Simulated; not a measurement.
## Two-dimensional TiAs$_{4}$Ge$_{2}$, first-principles data

TiAs$_{4}$Ge$_{2}$:
```xyz
7
Lattice="3.7923 0.0000 0.0000 -1.8961 3.2842 0.0000 0.0000 0.0000 46.0000" Properties=species:S:1:pos:R:3 pbc="T T F"
As     0.0000     2.1895    18.0258
Ge     1.8961     1.0947    19.1619
As     1.8961     1.0947    21.5916
Ti     0.0000     0.0000    23.0000
As     0.0000     2.1895    24.4084
Ge     0.0000     2.1895    26.8381
As     1.8961     1.0947    27.9742
```
Free-standing layer in the xy plane with vacuum along z and no interaction between images.

Method: the unnamed program at the PBE level (PAW). Lattice and atoms are relaxed at this level; other levels are named.

**Structure**

| Property | Value |
|---|---|
| In-plane lattice | a = 3.792 Å |
| Distance between the outermost nuclei | 9.95 Å |

**Electronic structure**

| Property | Value |
|---|---|
| Electronic character | metallic |
| Work function | 4.66 eV |
| Gap with spin–orbit coupling | none |

**Phonons**

| Quantity | Result |
|---|---|
| Highest zone-centre frequency | 8.92 THz |
| Dynamical stability at Γ | no clearly imaginary mode |

Space group P-3m1 (MA2Z4 (octahedral core, outer Z over the far inner Z)-type). The layer was typed in or built on a layer type; whether it exists free-standing was not checked. The PBE relaxation kept the symmetry of its start. No spin polarisation was allowed. As this level gives no gap, phonon frequencies hold no LO–TO term and depend on the k-mesh and smearing (Fermi–Dirac, 0.1 eV here). Spin–orbit coupling is left out wherever it is not named.

Potentials: the later of the program's two PAW sets.
